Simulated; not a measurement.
The cell whose phonons are given is a generated cell of Nb: the first start was made by placing the elements on the sites of a structure type, and the end was not matched to a known phase here, so it may be hypothetical. Known forms of Nb include space group No. 229.

Phonons of a relaxed structure of Nb by density-functional perturbation theory (low response-accuracy setting, no LO–TO term) at Γ and zone-boundary points with q components 0 or ½ of the primitive reciprocal vectors. Calculation: r2SCAN (plane waves to 500 eV, PAW, scalar-relativistic). Γ-centred k-mesh 20×20×10, Fermi–Dirac smearing 0.05 eV. The values are rounded to 5 cm⁻¹; in metals and narrow-gap cells they move by 10 % and more with mesh and smearing.

```
Nb
1.0
    1.32039    -2.80077     0.00000
    1.32039     2.80077     0.00000
    0.00000     0.00000     4.99738
Nb
2
Direct
  0.86616   0.13384   0.25000
  0.13384   0.86616   0.75000
```

Space group Cmcm (No. 63), AFLOW prototype A_oC4_63_c (A20).

| q | wavenumbers (cm⁻¹; i marks imaginary) |
|---|---|
| Γ | 115i, 0 (×3), 135, 235 |
| S (½, 0, 0) | 100, 145, 170, 180, 235, 245 |
| Y (½, ½, 0) | 95i, 115, 140, 145, 190, 200 |
| Z (0, 0, ½) | 70i (×2), 80 (×2), 155 (×2) |

### Question
What do these wavenumbers say about the structure?

### Answer
It is dynamically unstable: imaginary modes at Γ (115i cm⁻¹), Y (½, ½, 0) (95i cm⁻¹), Z (0, 0, ½) (70i cm⁻¹).

### Question
The atoms are displaced along the most unstable mode at Γ (largest move 0.15 Å) and cell and atoms are relaxed. What results?

### Answer
The pattern moves Nb by 1.00 (largest amplitude of each element, relative to the largest of all) and lowers the symmetry to P2₁/m (No. 11) in a cell of 2 atoms. On relaxation it does not go back: it reaches Im-3m (No. 229), bcc (W type), 0.18 eV/atom below the parent; volume -2.5 %.

```cif
data_Nb2
_chemical_formula_sum 'Nb2'
_space_group_name_H-M_alt 'Im-3m'
_space_group_IT_number 229
_space_group_name_Hall '-I 4 2 3'
_cell_length_a 3.30295
_cell_length_b 3.30295
_cell_length_c 3.30295
_cell_angle_alpha 90.000
_cell_angle_beta 90.000
_cell_angle_gamma 90.000
loop_
_atom_site_label
_atom_site_type_symbol
_atom_site_symmetry_multiplicity
_atom_site_Wyckoff_symbol
_atom_site_fract_x
_atom_site_fract_y
_atom_site_fract_z
_atom_site_occupancy
Nb1 Nb 2 a 0.00000 0.00000 0.00000 1
```
(The calculation used a cell of 1 atom; values per cell refer to that cell.)

No spin polarisation in the result.
